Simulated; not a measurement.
With PBE in a plane-wave PAW code, CoAs₃ in the cubic phase (Im-3; Co on 8c, As on 24g) relaxes to a = 8.264 Å. Co has 6 nearest neighbours from 2.34 Å (octahedral). Against the elements it lies at -0.30 eV/atom, with no fitted shifts.

Electronic character: no gap, with almost no states at the Fermi level (zero-gap or semimetallic).

The first step of the workflow began from a Materials Project structure, measured or hypothetical; the Crystallography Open Database files this formula in space group No. 204, but the cells were not matched. Its standing as an ambient phase is unchecked. Symmetry was held in the PBE relaxation; its stability against distortions is not shown here. The run is not spin-polarised. The references are the lowest solids computed at this level, not always the standard phases. Spin–orbit coupling is left out wherever it is not named.

Potentials: the later of the program's two PAW sets.
